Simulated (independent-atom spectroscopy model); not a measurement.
**Simulated characterisation of Sc₂CdSe₄**

Density 4.782 g/cm³ (from a DFT-relaxed cell); formula mass 518 g/mol; mass fractions Sc 17.4 %, Cd 21.7 %, Se 61.0 %.

**Electron-excited X-ray lines.** Simulated for a thin foil from relativistic binary-encounter-Bethe cross sections with tabulated yields, Coster-Kronig feeding and branching; no absorption or detector response. Only a fixed set of main lines is modelled (Kα, Kβ; from Sc Lℓ, Lη, Lα, Lβ1-4,6,15, Lγ1-3; from Gd Mα and Mβ, which are rough), and Siegbahn partners within 80 eV are merged at their weighted mean. Lines under 0.5 % are left out.

Conditions: 200 keV beam, spectrum up to 20 keV.

```
energy (keV)  assignment  relative intensity
       0.348       Sc Lℓ                 4.9
       0.353       Sc Lη                 2.4
       0.396    Sc Lα1,2                 5.3
       0.400      Sc Lβ1                 2.7
       0.468    Sc Lβ3,4                 1.5
       1.204       Se Lℓ                 4.5
       1.245       Se Lη                 1.7
       1.379    Se Lα1,2               100.0
       1.419      Se Lβ1                42.8
       1.490    Se Lβ3,4                 5.9
       2.767       Cd Lℓ                0.94
       3.133    Cd Lα1,2                25.3
       3.317      Cd Lβ1                 9.8
       3.389    Cd Lβ3,4                 2.5
       3.528   Cd Lβ2,15                 2.5
       3.718      Cd Lγ1                 1.0
       4.089    Sc Kα1,2                50.5
       4.460    Sc Kβ1,3                 6.5
      11.208    Se Kα1,2                75.6
      12.494    Se Kβ1,3                11.3
      12.652      Se Kβ2                0.62
```

**X-ray fluorescence.** Calculated with the Sherman equation for a thick sample under monochromatic light: primary fluorescence only, ideal detector. Only a fixed set of main lines is modelled (Kα, Kβ; from Sc Lℓ, Lη, Lα, Lβ1-4,6,15, Lγ1-3; from Gd Mα and Mβ, which are rough), and Siegbahn partners within 80 eV are merged at their weighted mean. Lines under 1 keV or 0.3 % are left out.

Conditions: 40 keV photons, incidence 30°, take-off 60° from the surface.

```
energy (keV)  assignment  relative intensity  depth (μm)
       3.133    Cd Lα1,2                0.41         2.3
      11.208    Se Kα1,2                76.6          27
      12.494    Se Kβ1,3                14.4          34
      12.652      Se Kβ2                0.81          35
      22.984      Cd Kα2                52.4          46
      23.174      Cd Kα1               100.0          46
      26.083    Cd Kβ1,3                33.2          56
      26.644      Cd Kβ2                 6.1          58
```

The depth is the 1/e sampling depth of each line in this geometry.

**Core-loss edges.** Simulated for a thin specimen: atoms × partial cross section (first Born approximation, Dirac-Hartree-Slater continuum), single scattering, no white lines or giant resonances. Listed are K, p, d and f edges from 35 to 3200 eV; where a pair is split by more than 0.35 of the window only the lower edge is given, and overlap of windows is ignored.

Conditions: 200 keV beam, collection semi-angle 20 mrad, window 50 eV.

```
edge (eV)  assignment  relative intensity  cross section (b)
       55     Se M4,5               100.0              67800
       64     Cd N2,3                14.1              38200
      161     Se M2,3                 8.0               5400
      399     Sc L2,3                 4.5               6070
      405     Cd M4,5                 1.5               4140
      618       Cd M3                0.22                588
     1434       Se L3                0.29                199
```

**Photoelectron survey.** Peak areas are calculated for a homogeneous solid (computed cross sections, dipole angular factors, TPP-2M paths, tabulated binding energies of the elements, no chemical shifts). The TPP-2M gap parameter is set to 0, which shortens the paths if the solid is an insulator. At this photon energy non-dipole terms are ignored and TPP-2M is extrapolated. Listed are full shells bound by more than 14 eV, with kinetic energy above 150 eV and area above 1 % of the strongest (a doublet is listed only if both partners pass the cuts on binding and kinetic energy, and then whole if its stronger partner passes 1 %); Auger lines and the 2s levels of N, O and F are left out, and shallow levels are bands in real solids.

Conditions: photon energy 2984.3 eV, 90° between source and analyser.

```csv
binding energy (eV),assignment,relative intensity
28.3,Sc 3p,1.4
51.1,Sc 3s,1.8
54.6,Se 3d5/2,3.6
55.5,Se 3d3/2,2.5
63.9,Cd 4p,4.9
109.8,Cd 4s,1.9
160.7,Se 3p3/2,18.8
166.5,Se 3p1/2,10.0
229.6,Se 3s,14.4
398.7,Sc 2p3/2,7.4
403.6,Sc 2p1/2,3.8
405.2,Cd 3d5/2,10.2
411.9,Cd 3d3/2,7.2
498.0,Sc 2s,11.7
618.4,Cd 3p3/2,16.3
652.6,Cd 3p1/2,8.5
772.0,Cd 3s,7.5
1433.9,Se 2p3/2,100.0
1474.3,Se 2p1/2,51.8
1652.0,Se 2s,46.8
```
